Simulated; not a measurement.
BeTe in space group P-6m2 (No. 187; Be on 1a, Te on 1f) at seven volumes, the unnamed program at the PBE level (PAW), shape and atoms relaxed at each. One row is withheld.

```
V (Å³/atom)  P (GPa)
-----------  -------
18.335          6.30
18.940          3.78
19.544             ?
20.149          0.00
20.753         -1.61
21.358         -2.93
21.962         -4.05
```

Question: Fit the shown pressures and predict the withheld one.

Answer: P = (3/2)B₀(x^(7/2) − x^(5/2))[1 + (3/4)(B′ − 4)(x − 1)] with x = (V₀/V)^(2/3). Least squares on the six rows gives V₀ = 20.129 Å³/atom, B₀ = 55.6 GPa, B′ = 4.08. At V = 19.544, x = 1.0199 and P = 1.74 GPa. The run itself gave 1.60 GPa. The relaxed shape doesn't change smoothly here: from 19.544 to 20.149 Å³/atom, c falls from 3.362 to 3.339 Å although the volume grows, while on either side of this step c grows with volume. One smooth curve through both branches is therefore only approximate, and so are its V₀, B₀ and B′.

The cell is a constructed one: a structure type filled with these elements; neither database checked (COD, Materials Project) lists it. COD files the formula under space group No. 216, so this cell is another polymorph or a model. Its standing as an ambient phase is unchecked. Symmetry was held in the PBE relaxation; whether a distortion lowers the energy is not shown. Spin–orbit coupling is left out wherever it is not named.

Potentials: the later of the program's two PAW sets.
